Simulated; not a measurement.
An input:

Input:
```yaml
crystal:
  lattice:
    - [0.0, 4.7053832632, 9.3211175271]
    - [2.7525390167, 0.0, 9.3211175271]
    - [2.7525390167, 4.7053832632, 0.0]
  atoms:
    - { symbol: V, position: [0.8777920106, 0.8777920106, 0.6222079894] }
    - { symbol: V, position: [0.6222079894, 0.6222079894, 0.8777920106] }
    - { symbol: V, position: [0.3722079894, 0.3722079894, 0.6277920106] }
    - { symbol: V, position: [0.6277920106, 0.6277920106, 0.3722079894] }
    - { symbol: Sn, position: [0.9157287343, 0.5842712657, 0.9157287343] }
    - { symbol: Sn, position: [0.5842712657, 0.9157287343, 0.5842712657] }
    - { symbol: Sn, position: [0.3342712657, 0.6657287343, 0.3342712657] }
    - { symbol: Sn, position: [0.6657287343, 0.3342712657, 0.6657287343] }
    - { symbol: Sn, position: [0.1658508523, 0.1658508523, 0.3341491477] }
    - { symbol: Sn, position: [0.3341491477, 0.3341491477, 0.1658508523] }
    - { symbol: Sn, position: [0.0841491477, 0.0841491477, 0.9158508523] }
    - { symbol: Sn, position: [0.9158508523, 0.9158508523, 0.0841491477] }
kpoints:
  mp_grid: { grid: [9, 9, 9] }
hamiltonian:
  xc: r2scan
  pseudopotentials: { kind: paw }
scf:
  occupations: { method: gaussian, width: 0.1 }
relax:
  f_tol: 0.002
  max_steps: 60
  cell: { stress_tol: 0.008 }
output: { eigenvalues: true }
```

Question: How many symmetry operations and irreducible k-points will the run report?

Answer: 8 operations, 125 of 729 k-points.

Question: With a cutoff of 500 eV, how many plane waves at Γ?

Answer: 6135.

It took about 27 core-minutes (a rough figure) on shared server cores.

Space group Fddd. The workflow started from a Materials Project entry (that database holds measured and hypothetical structures alike); the Crystallography Open Database files this formula in space group No. 70, but the cells were not matched. Whether it is the stable phase at ambient conditions was not checked. Symmetry was held in the r²SCAN relaxation; its stability against distortions is not shown here. No spin polarisation was allowed. Scalar-relativistic: spin–orbit coupling is off unless named, which matters more the heavier the elements.

Potentials: the later of the program's two PAW sets.

The program is a plane-wave DFT code.
